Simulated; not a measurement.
A geometry of AlFe away from equilibrium: step 2 of the relaxation of a generated trial cell of AlFe in the AFLOW prototype AB_tP4_129_c_c (B11, as in TiCu). All values below come from PBE (plane waves to 420 eV, PAW, scalar-relativistic). Γ-centred k-mesh 11×11×6 on the run's cell (coarser than for final values), Fermi–Dirac smearing 0.05 eV. The plane waves were selected for a different cell earlier on the path.

```
CELL_PARAMETERS angstrom
      2.95686     0.00000     0.00000
      0.00000     2.95686     0.00000
      0.00000     0.00000     5.65439
ATOMIC_POSITIONS crystal
  Al 0.50000 0.00000 0.65509
  Al 0.00000 0.50000 0.34491
  Fe 0.50000 0.00000 0.10662
  Fe 0.00000 0.50000 0.89338
```
Spin-polarised start, with parallel moments on Fe.

Task: What forces act on the atoms (eV/Å)?

Result: 
```csv
atom,Fx,Fy,Fz
Al1,0.00,0.00,-0.07
Al2,0.00,0.00,0.07
Fe3,0.00,0.00,1.13
Fe4,0.00,0.00,-1.13
```

The path ends in P4/nmm (No. 129) (AFLOW prototype AB_tP4_129_c_c (B11, as in TiCu)). Spin state reached: ferromagnetic (net 0.90 μB/atom), from parallel starting moments; other spin orders were not run from this start.

The run could not lose the symmetry of its start; a randomly shaken copy of 8 atoms returns to this structure.

The end of the path is a generated cell of AlFe: the first start was made by placing the elements on the sites of a structure type, and the end was not matched to a known phase here, so it may be hypothetical. Known forms of AlFe include space group No. 221.
